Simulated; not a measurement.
thiophene on the (001) surface of InSe, space group R3m (No. 160) (top face towards +c; held atoms: 1, 2, 3, 4, 5, 6, 7, 8), one molecule per 56.4 Å². 

```xyz
25
Lattice="8.0728 0.0000 0.0000 -4.0364 6.9912 0.0000 0.0000 0.0000 23.3606" Properties=species:S:1:pos:R:3 pbc="T T T"
Se    2.0182    3.4956    8.0000
Se    4.0364    0.0000    8.0000
Se   -2.0182    3.4956    8.0000
Se    0.0000    0.0000    8.0000
In    2.0182    1.1652    9.2827
In    0.0000    4.6608    9.2827
In    6.0546    1.1652    9.2827
In    4.0364    4.6608    9.2827
In    2.0182    1.1652   12.0795
In    0.0000    4.6608   12.0795
In    6.0546    1.1652   12.0795
In    4.0364    4.6608   12.0795
Se    2.0182    3.4956   13.3697
Se    4.0364    0.0000   13.3697
Se   -2.0182    3.4956   13.3697
Se    0.0000    0.0000   13.3697
C     3.0715    6.0730   15.7897
C     3.5507    7.3888   15.7897
C     4.9359    7.4759   15.7897
S     5.5550    5.9135   15.7897
C     4.0760    5.1154   15.7897
H     2.0182    5.8260   15.7897
H     2.9031    8.2553   15.7897
H     5.5129    8.3905   15.7897
H     3.9297    4.0439   15.7897
```

The calculation used an electronic-structure code, DFT PBE+D3(BJ), scalar-relativistic, plane waves, PAW. Plane waves to 420 eV, a k mesh through Γ of 2×2×1 on the computed 25-atom cell and Gaussian smearing (0.05 eV); no spin polarisation. The cell repeats along c with a dipole correction in the vacuum.

E_ads is per molecule, from the clean relaxed slab and the free relaxed molecule; negative means bound; no zero-point or thermal terms, forces under 0.04 eV/Å, and the free molecule is spin-polarised where open-shell. Heights count from the highest slab atom.

(1) How strongly does it adsorb?

(2) Does the molecule survive, and how close does it come to the surface?

(3) How does the dipole along +c change?

Each end is the local minimum that its start leads to.

Answers

(1) -0.42 eV.

(2) It stays whole. Its lowest atom lies 2.74 Å over the highest slab atom; shortest contacts H–Se 3.39 Å.

(3) The dipole changes by +0.055 e·Å a cell.

Wall times, where recorded: PBE+D3(BJ) single point (3 runs, 9 to 25 atoms), 3 to 17 s each; PBE+D3(BJ) cell relaxation (4 atoms), 2 min; PBE+D3(BJ) relaxation (4 runs, 9 to 25 atoms), 21 s to 14 min each. They ran on 4 threads of various Arm Neoverse and Intel Xeon processors. Launch command of the longest: `dft run input.yaml --threads 4 --pin off --max-ram 10240MiB --backend cpu --events-out ev --progress --plain --runs-dir out`. This isn't a like-for-like benchmark. The hosts were shared, and the program was a development build.
